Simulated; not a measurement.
**How the vibrations of CuSn change with volume**

Method: DFT PBEsol, scalar-relativistic, plane waves, PAW. Plane waves to 420 eV; Γ-centred k mesh 12×12×8; Fermi-Dirac smearing of 0.15 eV. No spin polarisation. Phonons by linear response, acoustic sum rule imposed.

Relaxed structure:
```
CELL_PARAMETERS angstrom
4.11990 0.00000 0.00000
-2.05995 3.56794 0.00000
0.00000 0.00000 4.98225
ATOMIC_POSITIONS crystal
Cu 0.00000 0.00000 0.00000
Cu 0.00000 0.00000 0.50000
Sn 0.33333 0.66667 0.25000
Sn 0.66667 0.33333 0.75000
```

In a metal, frequencies depend on the k mesh and the smearing, soft modes most.

Cells at 0.98 and 1.02 times the equilibrium volume were relaxed in shape and atoms as far as symmetry leaves them free; γ = −d ln ν / d ln V, modes matched by rank.

Problem. Give the optical frequencies at Γ (cm⁻¹) at the three volumes and the mode Grüneisen parameters.

Solution.
```csv
0.98 V,V,1.02 V,γ,degeneracy
121,115,110,2.38,2
122,117,111,2.20,1
135,129,124,2.24,2
137,132,126,2.09,1
193,185,177,2.11,2
246,235,225,2.24,1
```

Problem. What pressures hold the two strained cells, and what bulk modulus follows?

Solution. 1.94 GPa at 0.98 V and -1.73 GPa at 1.02 V, so B = −dP/d ln V ≈ 92 GPa.

Wall-clock times, where recorded: PBEsol fixed-volume relaxation (2 runs, 4 atoms), 30 to 33 s each; PBEsol cell relaxation (4 atoms), 82 s; PBEsol phonon run (3 runs), 4.8 to 5.4 min each. They ran on 2 threads of various Arm Neoverse and Intel Xeon processors. This isn't a like-for-like benchmark. The hosts were shared, and the program was a development build.
